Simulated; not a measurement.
Input:

Input:
```yaml
crystal:
  lattice:
    - [2.5053608428, 0.0, 0.0]
    - [-1.2526804214, 2.1697061355, 0.0]
    - [0.0, 0.0, 8.2643265365]
  atoms:
    - { symbol: C, position: [0.0, 0.0, 0.5929508797] }
    - { symbol: C, position: [0.0, 0.0, 0.4070491203] }
    - { symbol: C, position: [0.0, 0.0, 0.0929508797] }
    - { symbol: C, position: [0.0, 0.0, 0.9070491203] }
    - { symbol: C, position: [0.3333333333, 0.6666666667, 0.3444563985] }
    - { symbol: C, position: [0.6666666667, 0.3333333333, 0.6555436015] }
    - { symbol: C, position: [0.6666666667, 0.3333333333, 0.8444563985] }
    - { symbol: C, position: [0.3333333333, 0.6666666667, 0.1555436015] }
kpoints:
  mp_grid: { grid: [13, 13, 4] }
basis: { xc_grid: 2 }
hamiltonian:
  xc: pbesol
  pseudopotentials: { paw: { folder: ./paw }, kind: paw }
scf:
  occupations: { method: gaussian, width: 0.01 }
relax:
  f_tol: 0.002
  max_steps: 60
  cell: { stress_tol: 0.03 }
output: { eigenvalues: true }
```

Output (shortened):

```
Pseudopotential: C, paw, valence charge 4
Functional definition: PBEsol
Crystal: 8 atoms, lattice volume = 44.924 Å³
Basis set: ecut = 420 eV, 885 PW (Γ), exchange–correlation on 36×36×120 points (8 copies of the dense FFT grid, shifted against one another)
Bands: 24, of which v1, the nominal top of the filled ones, is band 16 counted from 1 (15 counted from 0)
Symmetry: 24 space group operations
Space group: P63/mmc (ITA 194), of the structure as read, at distance tolerance 3.6e-5 Å
k-points: 63 of 676
SCF iter   1: F=—  HF=-1975.607262 eV  |F-HF|=—  |Δ(HF+E_count)|=         —  Δρ=1.38e-1  dr2=5.98e0  ethr=3.10e-3  ⟨swp⟩=5.9  Hψ=6955  notcnv=0
preconditioner: auto → none
SCF iter   2: F=—  HF=-1973.561456 eV  |F-HF|=—  |Δ(HF+E_count)|=    2.05e0  Δρ=5.62e-2  dr2=9.03e-1  ethr=3.10e-3  ⟨swp⟩=2.7  Hψ=3578  notcnv=0  defer=146
SCF iter   3: F=—  HF=-1973.281750 eV  |F-HF|=—  |Δ(HF+E_count)|=   2.80e-1  Δρ=4.58e-3  dr2=3.16e-3  ethr=2.82e-3  ⟨swp⟩=2.7  Hψ=2664  notcnv=0  defer=146
SCF iter   4: F=—  HF=-1973.282925 eV  |F-HF|=—  |Δ(HF+E_count)|=   1.18e-3  Δρ=5.47e-4  dr2=2.92e-4  ethr=9.86e-6  ⟨swp⟩=2.7  Hψ=2665  notcnv=0  defer=146
SCF iter   5: F=—  HF=-1973.282844 eV  |F-HF|=—  |Δ(HF+E_count)|=   8.11e-5  Δρ=1.54e-4  dr2=4.29e-6  ethr=9.11e-7  ⟨swp⟩=2.0  Hψ=2055  notcnv=0  defer=146
SCF iter   6: F=—  HF=-1973.282868 eV  |F-HF|=—  |Δ(HF+E_count)|=   2.37e-5  Δρ=4.17e-5  dr2=1.98e-7  ethr=1.34e-8  ⟨swp⟩=2.2  Hψ=2383  notcnv=0  defer=146
SCF iter   7: F=-1973.282868 eV  HF=-1973.282868 eV  |F-HF|=6.31e-9  |Δ(HF+E_count)|=   2.46e-7  Δρ=5.71e-6  dr2=1.11e-8  ethr=3.13e-10  ⟨swp⟩=11.1  Hψ=7327  notcnv=0
SCF 1 converged in 7 iterations: F = -1973.282868 eV  dr2 = 1.11e-8
relax step   1: F+E_penalty+E_count = -1973.28286792 eV  Δ(F+E_penalty+E_count) = +0.000e0 eV  max|allowed force component| = 7.303e-4 eV/Å  Δτ_max = 0.0000 Å  P = -0.038 GPa  Ω = 44.924 Å³  (7 SCF iters, dr2 threshold 1.00e-7 eV, accepted)
Crystal: 8 atoms, lattice volume = 44.922 Å³
iter 1 solved again at ethr=2.77e-10 eV; its pass at ethr=3.10e-3 eV (dr2=8.87e-8 eV) is discarded
SCF iter   1: F=—  HF=-1973.282857 eV  |F-HF|=—  |Δ(HF+E_count)|=         —  Δρ=1.47e-5  dr2=8.46e-8  ethr=2.77e-10  ⟨swp⟩=2.5  Hψ=7831  notcnv=0
preconditioner: auto → none
SCF iter   2: F=—  HF=-1973.282877 eV  |F-HF|=—  |Δ(HF+E_count)|=   2.02e-5  Δρ=5.55e-6  dr2=1.18e-8  ethr=2.64e-10  ⟨swp⟩=2.7  Hψ=2568  notcnv=0
iter 3 did not close the SCF: its close was put off for the readings that it lacked (scf_convergence_deferred on its scf_iter line)
SCF iter   3: F=-1973.282877 eV  HF=-1973.282877 eV  |F-HF|=3.11e-10  |Δ(HF+E_count)|=   1.89e-9  Δρ=9.33e-7  dr2=5.55e-10  ethr=3.69e-11  ⟨swp⟩=2.7  Hψ=2589  notcnv=0
iter 4 did not close the SCF: its close was put off for the readings that it lacked (scf_convergence_deferred on its scf_iter line)
SCF iter   4: F=-1973.282877 eV  HF=-1973.282877 eV  |F-HF|=2.11e-11  |Δ(HF+E_count)|=  7.14e-11  Δρ=3.53e-7  dr2=2.11e-11  ethr=1.73e-12  ⟨swp⟩=2.0  Hψ=2121  notcnv=0
iter 5 did not close the SCF: its close was put off for the readings that it lacked (scf_convergence_deferred on its scf_iter line)
SCF iter   5: F=-1973.282877 eV  HF=-1973.282877 eV  |F-HF|=0.00e0  |Δ(HF+E_count)|=  2.36e-11  Δρ=5.41e-8  dr2=4.78e-13  ethr=1.00e-12  ⟨swp⟩=1.0  Hψ=1512  notcnv=0
iter 6 did not close the SCF: its close was put off for the readings that it lacked (scf_convergence_deferred on its scf_iter line)
SCF iter   6: F=-1973.282877 eV  HF=-1973.282877 eV  |F-HF|=6.82e-13  |Δ(HF+E_count)|=  9.09e-13  Δρ=5.84e-9  dr2=4.46e-15  ethr=1.00e-12  ⟨swp⟩=1.0  Hψ=1512  notcnv=0
SCF iter   7: F=-1973.282877 eV  HF=-1973.282877 eV  |F-HF|=6.82e-13  |Δ(HF+E_count)|=  4.55e-13  Δρ=9.29e-10  dr2=1.40e-16  ethr=1.00e-12  ⟨swp⟩=1.0  Hψ=3276  notcnv=0
SCF 2 converged in 7 iterations: F = -1973.282877 eV  dr2 = 1.40e-16
relax step   2: F+E_penalty+E_count = -1973.28287721 eV  Δ(F+E_penalty+E_count) = -9.291e-6 eV  max|allowed force component| = 7.829e-4 eV/Å  Δτ_max = 0.0000 Å  P = -0.015 GPa  Ω = 44.922 Å³  energy of the carried Pulay correction = +8.839e-6 eV  (7 SCF …
Crystal: 8 atoms, lattice volume = 44.922 Å³
iter 1 solved again at ethr=6.43e-9 eV; its pass at ethr=3.10e-3 eV (dr2=2.06e-6 eV) is discarded
SCF iter   1: F=—  HF=-1973.282857 eV  |F-HF|=—  |Δ(HF+E_count)|=         —  Δρ=3.94e-7  dr2=1.76e-11  ethr=6.43e-9  ⟨swp⟩=4.1  Hψ=12078  notcnv=0
preconditioner: auto → none
iter 2 did not close the SCF: its close was put off for the readings that it lacked (scf_convergence_deferred on its scf_iter line)
SCF iter   2: F=-1973.282877 eV  HF=-1973.282877 eV  |F-HF|=7.73e-12  |Δ(HF+E_count)|=   2.04e-5  Δρ=1.98e-7  dr2=5.26e-12  ethr=1.00e-12  ⟨swp⟩=3.0  Hψ=3099  notcnv=0
iter 3 did not close the SCF: its close was put off for the readings that it lacked (scf_convergence_deferred on its scf_iter line)
SCF iter   3: F=-1973.282877 eV  HF=-1973.282877 eV  |F-HF|=3.18e-12  |Δ(HF+E_count)|=  4.09e-12  Δρ=1.32e-7  dr2=2.12e-12  ethr=1.00e-12  ⟨swp⟩=1.0  Hψ=1512  notcnv=0
iter 4 did not close the SCF: its close was put off for the readings that it lacked (scf_convergence_deferred on its scf_iter line)
SCF iter   4: F=-1973.282877 eV  HF=-1973.282877 eV  |F-HF|=2.05e-12  |Δ(HF+E_count)|=  1.82e-12  Δρ=9.09e-8  dr2=9.60e-13  ethr=1.00e-12  ⟨swp⟩=1.0  Hψ=1512  notcnv=0
iter 5 did not close the SCF: its close was put off for the readings that it lacked (scf_convergence_deferred on its scf_iter line)
SCF iter   5: F=-1973.282877 eV  HF=-1973.282877 eV  |F-HF|=1.14e-12  |Δ(HF+E_count)|=  1.14e-12  Δρ=6.49e-8  dr2=4.75e-13  ethr=1.00e-12  ⟨swp⟩=1.0  Hψ=1512  notcnv=0
SCF iter   6: F=-1973.282877 eV  HF=-1973.282877 eV  |F-HF|=4.55e-13  |Δ(HF+E_count)|=  6.82e-13  Δρ=5.00e-8  dr2=2.83e-13  ethr=1.00e-12  ⟨swp⟩=2.7  Hψ=4416  notcnv=0
SCF 3 converged in 6 iterations: F = -1973.282877 eV  dr2 = 2.83e-13
relax step   3: F+E_penalty+E_count = -1973.28287721 eV  Δ(F+E_penalty+E_count) = -6.821e-13 eV  max|allowed force component| = 7.828e-4 eV/Å  Δτ_max = 0.0000 Å  P = -0.015 GPa  Ω = 44.922 Å³  stress off target by 1.58e-2 GPa  SCF on the basis re-selected at …
basis re-selected at this cell: Δ(F+E_penalty+E_count) = -6.821e-13 eV, ΔP =  0.000 GPa vs the last step
the relaxation is at rest under the 24 symmetry operations that the run kept from its start: a minimum is not shown …
SCF converged after 6 iterations
Stability not checked: this state was not tested for a lower state beside it, because too few of the mixer's solves of this state at the end of the SCF gave a …
Free energy (F): -1973.282877 eV
Harris-Foulkes:  -1973.282877 eV  (|F-HF|=4.55e-13)
Internal energy: -1973.282877 eV  (E = F + TS)
E sigma→0 (E₀):  -1973.282877 eV
Fermi energy:    15.866254 eV
--- Per-component energies (eV) ---
  E_band       = 141.775502
  E_kinetic    = 719.467971
  E_local      = -437.502305  (includes V_loc(G=0)·N_el)
  E_nonlocal   = 184.060456
  E_hartree    = 104.340852
  E_xc         = -379.771895
  E_vxc        = -470.508380  (∫ρ·V_xc dr)
  E_paw        = -768.576343  (= ΣΔE_a)
  E_vpaw       = -62.424099  (= ΣTr[D̂ρ^β])
  E_aug_tail   = 0.000160  (compensation charges beyond the density's cutoff)
  E_ewald      = -1395.470577
  E_core_change = 0.168804  (= ΣΔE_core)
  E_smearing   =  0.000000  (= −TS)
  E_closure    =  0.000000  (closes the sum)
  Σ components = -1973.282877   (vs F -1973.282877, Δ=0.00e0)
  [band-id]    e_kinetic+e_local+e_nonlocal+2·e_hartree+e_vxc+e_vpaw+e_augmentation_tail = 141.775508   (vs E_band 141.775502, Δ=6.37e-6)
--- Forces (eV/Å), atoms counted from 1 ---
  atom   1  C      0.00000000     0.00000000     0.00075538
  atom   2  C      0.00000000     0.00000000    -0.00075538
  atom   3  C      0.00000000     0.00000000     0.00075538
  atom   4  C      0.00000000     0.00000000    -0.00075538
  atom   5  C      0.00000000     0.00000000     0.00078284
  atom   6  C      0.00000000     0.00000000    -0.00078284
  atom   7  C      0.00000000     0.00000000     0.00078284
  atom   8  C      0.00000000     0.00000000    -0.00078284
  max |Σ_I F_I| component: 7.40e-17 eV/Å
--- Stress (GPa, compression-positive) ---
       -0.015777       0.000000       0.000000
        0.000000      -0.015777       0.000000
        0.000000       0.000000      -0.013569
  P = ⅓ Tr σ = -0.0150 GPa (-0.150 kbar)
--- Band table (eV; the first three rows and the last of 63) ---
  k-point 0: bands = ["-8.1773", "-6.5177", "-6.4130", "-2.3904", "-0.0976", "6.6990", "6.7898", "10.6568", "10.6568", "11.7681", "11.7681", "11.8799", "11.8799", "13.4016", "13.6388", "13.6388", "18.9103", "18.9103", "19.0811", "20.7321", "20.7321", …
  k-point 1: bands = ["-8.0693", "-7.2114", "-5.5197", "-3.1778", "0.8705", "4.6240", "8.9024", "10.7344", "10.7344", "11.3324", "11.3324", "12.3959", "12.3959", "12.6641", "13.4481", "13.4481", "19.1343", "19.1343", "19.5160", "20.3391", "20.3391", …
  k-point 2: bands = ["-7.7465", "-7.7465", "-4.3985", "-4.3985", "2.6282", "2.6282", "10.9638", "10.9638", "10.9638", "10.9638", "10.9662", "10.9662", "12.9765", "12.9765", "12.9765", "12.9765", "19.6881", "19.6881", "19.6881", "19.6881", "20.3320", …
  k-point 62: bands = ["-1.2623", "-1.2623", "-0.0189", "-0.0189", "1.7663", "1.7663", "2.5014", "2.5014", "4.2860", "4.2860", "5.1585", "5.1585", "7.8128", "7.8128", "8.7464", "8.7464", "18.7020", "18.7020", "23.1424", "23.1424", "24.3910", "24.3910", "25.4639", "25.4639"]
--- Relaxed structure (2 steps of the walk, 2 accepted, 1 SCFs on fresh bases) ---
  F+E_penalty+E_count = -1973.28287721 eV   max|allowed force component| = 7.828e-4 eV/Å   (the final SCF, on the basis selected at the relaxed cell)
  cell:  # Å, volume = 44.9217 Å³
    - [2.5052965882903546, 0.0, 0.0]
    - [-1.2526482941451773, 2.169650489473931, 0.0]
    - [0.0, 0.0, 8.264322841332644]
  atoms:
    - { symbol: C, position: [0.0, 0.0, 0.5929502896558999] }
    - { symbol: C, position: [0.0, 0.0, 0.40704971034410004] }
    - { symbol: C, position: [0.0, 0.0, 0.0929502896558999] }
    - { symbol: C, position: [0.0, 0.0, 0.9070497103440999] }
    - { symbol: C, position: [0.33333333333333326, 0.6666666666666667, 0.3444560993106298] }
    - { symbol: C, position: [0.6666666666666669, 0.3333333333333333, 0.65554390068937] }
    - { symbol: C, position: [0.6666666666666669, 0.3333333333333333, 0.8444560993106298] }
    - { symbol: C, position: [0.33333333333333326, 0.6666666666666667, 0.15554390068937005] }
```

Cost: very roughly 7 core-seconds on shared cores.

Space group P6_3/mmc. The workflow started from a Materials Project entry (that database holds measured and hypothetical structures alike). Its sites differ from those of the usual phase in this space group: another stacking or structure type. The cell was relaxed with PBEsol under the symmetry of its start; its stability against distortions is not shown here.

Potentials: the earlier of the program's two PAW sets. The files were generated under PBE; for other functionals the program regenerates the frozen cores, and for LDA and PBEsol the local potential too.

The program is a plane-wave DFT code.
